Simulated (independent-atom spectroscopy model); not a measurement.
## X-ray fluorescence of Sm₃AlC

Material: Sm₃AlC, density 6.446 g/cm³ (from a DFT-relaxed cell). Calculated with the Sherman equation for a thick sample under monochromatic light: primary fluorescence only, ideal detector. Only a fixed set of main lines is modelled (Kα, Kβ; from Sc Lℓ, Lη, Lα, Lβ1-4,6,15, Lγ1-3; from Gd Mα and Mβ, which are rough), and Siegbahn partners within 80 eV are merged at their weighted mean. Lines under 1 keV or 0.3 % are left out.

Conditions: 20.216 keV photons, incidence 90°, take-off 30° from the surface.

```tsv
energy (keV)	assignment	relative intensity	depth (μm)
4.993	Sm Lℓ	3.0	2.3
5.589	Sm Lη	1.6	3.0
5.633	Sm Lα1,2	100.0	3.0
6.196	Sm Lβ4	15.4	3.8
6.206	Sm Lβ1	76.7	3.8
6.317	Sm Lβ3	23.5	4.0
6.370	Sm Lβ6	1.3	4.1
6.587	Sm Lβ2,15	24.0	4.4
7.183	Sm Lγ1	7.4	2.2
7.482	Sm Lγ2,3	4.2	1.8
```

The depth is the 1/e sampling depth of each line in this geometry.

No peak is listed for Al, C: its lines are not excited, lie outside the range or fall under the cut.
